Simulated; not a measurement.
SrN₂ (MoSi2 or CaC2 type, I4/mmm) under volume change, DFT-PBEsol with PAW potentials, shape and atoms relaxed at each volume.

```
V (Å³/atom)  E − E(relaxed) (meV/atom)     P (GPa)
-----------  -------------------------  ----------
13.389                            33.8        8.95
13.830                            14.1        5.42
14.271                             3.3        2.47
14.713                             0.0        0.00
15.154                      (withheld)  (withheld)
15.595                            11.1       -3.79
16.037                      (withheld)  (withheld)
```

Q: What belongs in the gaps?

A: 
- 15.154, E − E(relaxed) (meV/atom): 2.9
- 15.154, P (GPa): -2.07
- 16.037, E − E(relaxed) (meV/atom): 23.6
- 16.037, P (GPa): -5.23

Q: What does a third-order Birch–Murnaghan fit give for V₀, B₀ and B′?

A: V₀ = 14.71 Å³/atom, B₀ = 75.1 GPa, B′ = 5.0.

The workflow started from a Materials Project entry (that database holds measured and hypothetical structures alike); the Crystallography Open Database copy checked does not list it. Whether it is the stable phase at ambient conditions was not checked. The cell was relaxed with PBEsol under the symmetry of its start; its stability against distortions is not shown here. Spin–orbit coupling is left out wherever it is not named.

Potentials: the later of the program's two PAW sets.
